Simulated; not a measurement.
Nb (fcc (Cu type), Fm-3m) at seven volumes, LDA (plane waves, PAW), scaled uniformly. One row is withheld.

```csv
V (Å³/atom),P (GPa)
16.134,?
16.666,12.60
17.198,5.87
17.730,0.00
18.262,-5.12
18.794,-9.57
19.326,-13.43
```

### Question
Fit the shown pressures and predict the withheld one.

### Answer
P = (3/2)B₀(x^(7/2) − x^(5/2))[1 + (3/4)(B′ − 4)(x − 1)] with x = (V₀/V)^(2/3). Least squares on the six rows gives V₀ = 17.729 Å³/atom, B₀ = 182 GPa, B′ = 3.62. At V = 16.134, x = 1.0649 and P = 20.34 GPa. The run itself gave 20.32 GPa.

The workflow started from an entry of the Crystallography Open Database (COD), which files this formula under 2 space groups. It is not the phase usual at ambient conditions (space group No. 229). The LDA relaxation kept the symmetry of its start. At this level the phase is mechanically unstable. No spin polarisation was allowed.

Potentials: the earlier of the program's two PAW sets. The files were generated under PBE; for other functionals the program regenerates the frozen cores, and for LDA and PBEsol the local potential too.
